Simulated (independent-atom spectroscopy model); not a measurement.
# Photoelectron survey of Rb₂VAgF₆

Material: Rb₂VAgF₆, density 4.277 g/cm³ (from a DFT-relaxed cell). Peak areas are calculated for a homogeneous solid (computed cross sections, dipole angular factors, TPP-2M paths, tabulated binding energies of the elements, no chemical shifts). The TPP-2M gap parameter is set to 0, which shortens the paths if the solid is an insulator. At this photon energy non-dipole terms are ignored and TPP-2M is extrapolated. Listed are full shells bound by more than 14 eV, with kinetic energy above 150 eV and area above 1 % of the strongest (a doublet is listed only if both partners pass the cuts on binding and kinetic energy, and then whole if its stronger partner passes 1 %); Auger lines and the 2s levels of N, O and F are left out, and shallow levels are bands in real solids.

Conditions: photon energy 2984.3 eV, 90° between source and analyser.

```tsv
binding energy (eV)	assignment	relative intensity
15.3	Rb 4p3/2	2.5
16.3	Rb 4p1/2	1.4
30.5	Rb 4s	2.3
37.2	V 3p	2.0
58.3	Ag 4p3/2	5.1
63.7	Ag 4p1/2	2.7
66.3	V 3s	2.1
97.0	Ag 4s	3.1
112.0	Rb 3d5/2	6.3
113.0	Rb 3d3/2	4.4
239.1	Rb 3p3/2	23.5
248.7	Rb 3p1/2	12.4
326.7	Rb 3s	15.5
368.3	Ag 3d5/2	15.8
374.0	Ag 3d3/2	11.2
512.1	V 2p3/2	10.0
519.8	V 2p1/2	5.2
573.0	Ag 3p3/2	26.8
603.8	Ag 3p1/2	14.0
626.7	V 2s	12.7
685.4	F 1s	54.2
719.0	Ag 3s	12.7
1804.0	Rb 2p3/2	100.0
1864.0	Rb 2p1/2	50.9
2065.0	Rb 2s	36.0
```
